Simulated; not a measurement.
How far is this CoSi4Ru3 from the hull?

Method: DFT PBE, scalar-relativistic, plane waves, PAW. Settings: cutoff 420 eV, Γ-centred meshes spaced at most about 0.3 Å⁻¹, and about 0.25 Å⁻¹ or finer for metals (2π included), Gaussian smearing. Spin is collinear in cells that carry moments; the others ran without spin or lost their moments.

The zero of energy is the elements' standard structures at the same level; no fitted shifts are applied.

Temperature and zero-point effects are left out. Another magnetic order may lie lower.

The competitors are the elements and 10 reference phases of this chemical system (from databases or known types, among them Co2Si, Co3Si, CoRu, CoSi, CoSi2, CoSi3, Si2Ru, Si3Ru2), relaxed at the same level; other known phases may be missing.

The candidate was reached from: Ru/Co ordered on a cell of SiRu.

```cif
data_structure
_symmetry_space_group_name_H-M 'P 1'
_symmetry_Int_Tables_number 1
_cell_length_a 4.1246
_cell_length_b 4.1246
_cell_length_c 5.7983
_cell_angle_alpha 90.000
_cell_angle_beta 90.000
_cell_angle_gamma 90.000
_cell_volume 98.64
loop_
_atom_site_label
_atom_site_type_symbol
_atom_site_fract_x
_atom_site_fract_y
_atom_site_fract_z
_atom_site_occupancy
Si1 Si 0.00000 0.50000 0.24537 1
Si2 Si 0.00000 0.50000 0.75463 1
Si3 Si 0.50000 0.00000 0.24537 1
Si4 Si 0.50000 0.00000 0.75463 1
Co1 Co 0.50000 0.50000 0.00000 1
Ru1 Ru 0.00000 0.00000 0.50000 1
Ru2 Ru 0.50000 0.50000 0.50000 1
Ru3 Ru 0.00000 0.00000 0.00000 1
```

Task: Is it stable, and against what?

Result: Not stable. Its formation energy is -0.519 eV/atom. The lowest competing mixture at this composition is this:

| phase | space group | source | share of atoms | ΔE_f (eV/atom) |
| --- | --- | --- | --- | --- |
| CoSi | P2_13 (No. 198) | Materials Project | 0.2500 | -0.606 |
| SiRu | P2_13 (No. 198) | Materials Project | 0.7500 | -0.633 |

The mixture lies at -0.626 eV/atom, and the candidate lies 107 meV/atom above it. The candidate matches no cell in the subsets of the Crystallography Open Database and the Materials Project at hand. It is metastable at best. Whether it is a true minimum wasn't tested by phonons. It carries parallel moments up to 0.7 μB.
